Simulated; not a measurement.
LaP2Pd2:
```cif
data_LaP2Pd2
_chemical_formula_sum 'La1 P2 Pd2'
_space_group_name_H-M_alt 'P 1'
_space_group_IT_number 1
_cell_length_a 5.82405
_cell_length_b 5.82405
_cell_length_c 5.82405
_cell_angle_alpha 137.533
_cell_angle_beta 137.533
_cell_angle_gamma 61.619
loop_
_space_group_symop_operation_xyz
  'x, y, z'
loop_
_atom_site_label
_atom_site_type_symbol
_atom_site_fract_x
_atom_site_fract_y
_atom_site_fract_z
_atom_site_occupancy
La1 La 0.00000 0.00000 0.00000 1
P1 P 0.38629 0.38629 0.00000 1
P2 P 0.61371 0.61371 0.00000 1
Pd1 Pd 0.75000 0.25000 0.50000 1
Pd2 Pd 0.25000 0.75000 0.50000 1
```

Relaxed with PBE.

Q: Decompose the optical modes at the zone centre into irreducible representations, and say which are infrared and Raman allowed.

A: Point group 4/mmm: Γ_opt = A1g + 2A2u + B1g + 2Eg + 2Eu. Infrared: A2u, Eu. Raman: A1g, B1g, Eg.

Q: Assign frequencies (DFPT, DFT-PBE with PAW potentials).

A: B1g 73, Eg 92, Eu 103, A2u 138, A2u 153, Eu 208, Eg 254, A1g 371 cm⁻¹.

Subscripts of B labels follow the axes of the standard setting.

Space group I4/mmm. The workflow started from a Materials Project entry (that database holds measured and hypothetical structures alike); the Crystallography Open Database copy checked does not list it. Whether it is the stable phase at ambient conditions was not checked. The cell was relaxed with PBE under the symmetry of its start; of distortions, only those at the zone centre were tested. The run is not spin-polarised. As this level gives no gap, phonon frequencies hold no LO–TO term and depend on the k-mesh and smearing (Fermi–Dirac, 0.1 eV here). Spin–orbit coupling is left out wherever it is not named.

Potentials: the later of the program's two PAW sets.
